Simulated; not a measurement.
Input:

Input:
```yaml
crystal:
  lattice:
    - [0.0, 2.7407020804, 2.7407020804]
    - [2.7407020804, 0.0, 2.7407020804]
    - [2.7407020804, 2.7407020804, 0.0]
  atoms:
    - { symbol: Cd, position: [0.0, 0.0, 0.0] }
    - { symbol: F, position: [0.25, 0.25, 0.25] }
    - { symbol: F, position: [0.75, 0.75, 0.75] }
kpoints:
  mp_grid: { grid: [9, 9, 9] }
basis: { xc_grid: 2 }
hamiltonian:
  xc: pbe
  pseudopotentials: { paw: { folder: ./paw }, kind: paw }
scf:
  occupations: { method: gaussian, width: 0.01 }
relax:
  f_tol: 0.01
  max_steps: 60
  cell: { stress_tol: 0.015 }
output: { eigenvalues: true }
```

Output (shortened):

```
Pseudopotential: Cd, paw, valence charge 20
Pseudopotential: F, paw, valence charge 7
Functional definition: PBE
Crystal: 3 atoms, lattice volume = 41.173 Å³
Basis set: ecut = 420 eV, 821 PW (Γ), exchange–correlation on 54×54×54 points (8 copies of the dense FFT grid, shifted against one another)
Bands: 21, of which v1, the nominal top of the filled ones, is band 17 counted from 1 (16 counted from 0)
Symmetry: 48 space group operations
Space group: Fm-3m (ITA 225), of the structure as read, at distance tolerance 3.5e-5 Å
k-points: 35 of 729
SCF iter   1: F=—  HF=-9877.546922 eV  |F-HF|=—  |Δ(HF+E_count)|=         —  Δρ=2.13e-1  dr2=1.63e1  ethr=3.10e-3  ⟨swp⟩=5.0  Hψ=3239  notcnv=0
preconditioner: auto → none
SCF iter   2: F=—  HF=-9873.796196 eV  |F-HF|=—  |Δ(HF+E_count)|=    3.75e0  Δρ=1.42e-1  dr2=5.18e0  ethr=3.10e-3  ⟨swp⟩=4.0  Hψ=2182  notcnv=0
SCF iter   3: F=—  HF=-9872.236159 eV  |F-HF|=—  |Δ(HF+E_count)|=    1.56e0  Δρ=2.10e-2  dr2=8.63e-2  ethr=3.10e-3  ⟨swp⟩=3.1  Hψ=1723  notcnv=0
SCF iter   4: F=—  HF=-9872.243343 eV  |F-HF|=—  |Δ(HF+E_count)|=   7.18e-3  Δρ=6.30e-3  dr2=5.17e-3  ethr=2.54e-4  ⟨swp⟩=3.0  Hψ=1610  notcnv=0
SCF iter   5: F=—  HF=-9872.247275 eV  |F-HF|=—  |Δ(HF+E_count)|=   3.93e-3  Δρ=7.99e-4  dr2=2.16e-4  ethr=1.52e-5  ⟨swp⟩=2.1  Hψ=1496  notcnv=0
SCF iter   6: F=—  HF=-9872.247314 eV  |F-HF|=—  |Δ(HF+E_count)|=   3.86e-5  Δρ=4.46e-4  dr2=5.79e-5  ethr=6.34e-7  ⟨swp⟩=2.0  Hψ=1330  notcnv=0
SCF iter   7: F=—  HF=-9872.247462 eV  |F-HF|=—  |Δ(HF+E_count)|=   1.48e-4  Δρ=1.13e-4  dr2=4.09e-6  ethr=1.70e-7  ⟨swp⟩=2.9  Hψ=1212  notcnv=0
SCF iter   8: F=—  HF=-9872.247460 eV  |F-HF|=—  |Δ(HF+E_count)|=   1.18e-6  Δρ=1.87e-5  dr2=1.17e-7  ethr=1.20e-8  ⟨swp⟩=2.7  Hψ=1135  notcnv=0
SCF iter   9: F=-9872.247460 eV  HF=-9872.247460 eV  |F-HF|=3.75e-10  |Δ(HF+E_count)|=   3.00e-8  Δρ=1.53e-6  dr2=7.67e-10  ethr=2.94e-10  ⟨swp⟩=4.0  Hψ=2393  notcnv=0
SCF 1 converged in 9 iterations: F = -9872.247460 eV  dr2 = 7.67e-10
relax step   1: F+E_penalty+E_count = -9872.24746033 eV  Δ(F+E_penalty+E_count) = +0.000e0 eV  max|allowed force component| = 7.710e-18 eV/Å  Δτ_max = 0.0000 Å  P = +0.018 GPa  Ω = 41.173 Å³  (9 SCF iters, dr2 threshold 1.00e-7 eV, accepted)
Crystal: 3 atoms, lattice volume = 41.181 Å³
iter 1 solved again at ethr=1.15e-9 eV; its pass at ethr=3.10e-3 eV (dr2=3.92e-7 eV) is discarded
SCF iter   1: F=—  HF=-9872.247295 eV  |F-HF|=—  |Δ(HF+E_count)|=         —  Δρ=2.44e-5  dr2=3.15e-7  ethr=1.15e-9  ⟨swp⟩=2.0  Hψ=3547  notcnv=0
preconditioner: auto → none
SCF iter   2: F=—  HF=-9872.247443 eV  |F-HF|=—  |Δ(HF+E_count)|=   1.48e-4  Δρ=1.69e-5  dr2=5.03e-8  ethr=9.27e-10  ⟨swp⟩=2.0  Hψ=1295  notcnv=0
SCF iter   3: F=—  HF=-9872.247443 eV  |F-HF|=—  |Δ(HF+E_count)|=   1.48e-8  Δρ=5.13e-6  dr2=7.18e-9  ethr=1.48e-10  ⟨swp⟩=2.2  Hψ=1156  notcnv=0
SCF iter   4: F=—  HF=-9872.247443 eV  |F-HF|=—  |Δ(HF+E_count)|=   1.05e-9  Δρ=3.44e-6  dr2=2.89e-9  ethr=2.11e-11  ⟨swp⟩=2.5  Hψ=1330  notcnv=0
SCF iter   5: F=-9872.247443 eV  HF=-9872.247443 eV  |F-HF|=2.55e-11  |Δ(HF+E_count)|=  7.60e-10  Δρ=3.95e-7  dr2=5.65e-11  ethr=2.43e-12  ⟨swp⟩=2.1  Hψ=2626  notcnv=0
SCF 2 converged in 5 iterations: F = -9872.247443 eV  dr2 = 5.65e-11
relax step   2: F+E_penalty+E_count = -9872.24744287 eV  Δ(F+E_penalty+E_count) = +1.746e-5 eV  max|allowed force component| = 3.855e-17 eV/Å  Δτ_max = 0.0000 Å  P =  0.000 GPa  Ω = 41.181 Å³  energy of the carried Pulay correction = -1.790e-5 eV  (5 SCF …
Crystal: 3 atoms, lattice volume = 41.181 Å³
iter 1 solved again at ethr=1.82e-8 eV; its pass at ethr=3.10e-3 eV (dr2=6.19e-6 eV) is discarded
SCF iter   1: F=—  HF=-9872.247351 eV  |F-HF|=—  |Δ(HF+E_count)|=         —  Δρ=7.30e-6  dr2=1.03e-8  ethr=1.82e-8  ⟨swp⟩=3.0  Hψ=5145  notcnv=0
preconditioner: auto → none
SCF iter   2: F=—  HF=-9872.247487 eV  |F-HF|=—  |Δ(HF+E_count)|=   1.36e-4  Δρ=6.53e-6  dr2=8.66e-9  ethr=3.03e-11  ⟨swp⟩=3.5  Hψ=1572  notcnv=0
SCF iter   3: F=—  HF=-9872.247487 eV  |F-HF|=—  |Δ(HF+E_count)|=  6.73e-10  Δρ=3.22e-6  dr2=1.46e-9  ethr=2.55e-11  ⟨swp⟩=2.7  Hψ=1161  notcnv=0
SCF iter   4: F=—  HF=-9872.247487 eV  |F-HF|=—  |Δ(HF+E_count)|=   1.00e-9  Δρ=1.55e-6  dr2=2.99e-10  ethr=4.29e-12  ⟨swp⟩=3.0  Hψ=1431  notcnv=0
SCF iter   5: F=—  HF=-9872.247487 eV  |F-HF|=—  |Δ(HF+E_count)|=  4.80e-10  Δρ=4.74e-7  dr2=6.54e-11  ethr=1.00e-12  ⟨swp⟩=2.0  Hψ=1190  notcnv=0
SCF iter   6: F=—  HF=-9872.247487 eV  |F-HF|=—  |Δ(HF+E_count)|=  2.00e-11  Δρ=1.36e-7  dr2=3.55e-12  ethr=1.00e-12  ⟨swp⟩=1.2  Hψ=793  notcnv=0
SCF iter   7: F=-9872.247487 eV  HF=-9872.247487 eV  |F-HF|=3.64e-12  |Δ(HF+E_count)|=  3.64e-12  Δρ=6.75e-8  dr2=8.81e-13  ethr=1.00e-12  ⟨swp⟩=4.0  Hψ=2502  notcnv=0
SCF 3 converged in 7 iterations: F = -9872.247487 eV  dr2 = 8.81e-13
relax step   3: F+E_penalty+E_count = -9872.24748666 eV  Δ(F+E_penalty+E_count) = -4.378e-5 eV  max|allowed force component| = 4.202e-17 eV/Å  Δτ_max = 0.0000 Å  P = +0.001 GPa  Ω = 41.181 Å³  stress off target by 8.84e-4 GPa  SCF on the basis re-selected at …
basis re-selected at this cell: Δ(F+E_penalty+E_count) = -4.378e-5 eV, ΔP = +0.001 GPa vs the last step
the relaxation is at rest under the 48 symmetry operations that the run kept from its start: a minimum is not shown …
SCF converged after 7 iterations
Free energy (F): -9872.247487 eV
Harris-Foulkes:  -9872.247487 eV  (|F-HF|=3.64e-12)
Internal energy: -9872.247487 eV  (E = F + TS)
E sigma→0 (E₀):  -9872.247487 eV
Fermi energy:    7.110797 eV
--- Per-component energies (eV) ---
  E_band       = -505.857650
  E_kinetic    = 834.468918
  E_local      = -4370.165635  (includes V_loc(G=0)·N_el)
  E_nonlocal   = 298.266466
  E_hartree    = 1915.541106
  E_xc         = -309.147315
  E_vxc        = -391.655556  (∫ρ·V_xc dr)
  E_paw        = -4512.236447  (= ΣΔE_a)
  E_vpaw       = -707.855944  (= ΣTr[D̂ρ^β])
  E_aug_tail   = 0.001940  (compensation charges beyond the density's cutoff)
  E_ewald      = -3728.976520
  E_smearing   =  0.000000  (= −TS)
  E_closure    = 0.000000  (closes the sum)
  Σ components = -9872.247487   (vs F -9872.247487, Δ=0.00e0)
  [band-id]    e_kinetic+e_local+e_nonlocal+2·e_hartree+e_vxc+e_vpaw+e_augmentation_tail = -505.857599   (vs E_band -505.857650, Δ=5.14e-5)
--- Forces (eV/Å), atoms counted from 1 ---
  atom   1  Cd     0.00000000     0.00000000     0.00000000
  atom   2  F      0.00000000     0.00000000     0.00000000
  atom   3  F      0.00000000     0.00000000     0.00000000
  max |Σ_I F_I| component: 9.25e-18 eV/Å
--- Stress (GPa, compression-positive) ---
        0.000884       0.000000       0.000000
        0.000000       0.000884       0.000000
        0.000000       0.000000       0.000884
  P = ⅓ Tr σ = 0.0009 GPa (0.009 kbar)
--- Band table (eV; the first three rows and the last of 35) ---
  k-point 0: bands = ["-92.8353", "-53.9313", "-53.9313", "-53.9313", "-14.8566", "-13.8929", "0.1943", "0.1943", "0.1943", "1.1871", "1.1871", "4.8150", "4.8150", "4.8150", "5.1109", "5.1109", "5.1109", "8.5815", "18.1192", "18.1192", "18.1192"]
  k-point 1: bands = ["-92.8353", "-53.9315", "-53.9314", "-53.9314", "-14.8221", "-13.9230", "0.2351", "0.2351", "0.3084", "1.1762", "1.1762", "4.4225", "4.7211", "4.7211", "5.0671", "5.1366", "5.1366", "9.0313", "17.5376", "18.2855", "18.2855"]
  k-point 2: bands = ["-92.8353", "-53.9321", "-53.9315", "-53.9315", "-14.7262", "-14.0065", "0.3341", "0.3341", "0.6198", "1.1632", "1.1632", "3.8029", "4.4950", "4.4950", "4.7072", "5.1806", "5.1806", "10.0821", "16.5046", "18.7277", "18.7277"]
  k-point 34: bands = ["-92.8353", "-53.9327", "-53.9325", "-53.9320", "-14.3645", "-14.3045", "0.7013", "0.9413", "1.0071", "1.1559", "1.1958", "2.3840", "3.2440", "4.0292", "4.4557", "5.1756", "5.6400", "13.2338", "16.2586", "17.4065", "17.5996"]
--- Relaxed structure (2 steps of the walk, 2 accepted, 1 SCFs on fresh bases) ---
  F+E_penalty+E_count = -9872.24748666 eV   max|allowed force component| = 4.202e-17 eV/Å   (the final SCF, on the basis selected at the relaxed cell)
  cell:  # Å, volume = 41.1810 Å³
    - [0.0, 2.7408726539523984, 2.7408726539523984]
    - [2.7408726539523984, 0.0, 2.7408726539523984]
    - [2.7408726539523984, 2.7408726539523984, 0.0]
  atoms:
    - { symbol: Cd, position: [0.0, 0.0, 0.0] }
    - { symbol: F, position: [0.24999999999999997, 0.24999999999999997, 0.24999999999999997] }
    - { symbol: F, position: [0.7499999999999999, 0.7499999999999999, 0.7499999999999999] }
```

Cost: around 9 core-seconds (rough) on shared cores.

Symmetry was held in the PBE relaxation. Scalar-relativistic: spin–orbit coupling is off unless named, which matters more the heavier the elements.

Potentials: the earlier of the program's two PAW sets.

The program is a plane-wave DFT code.
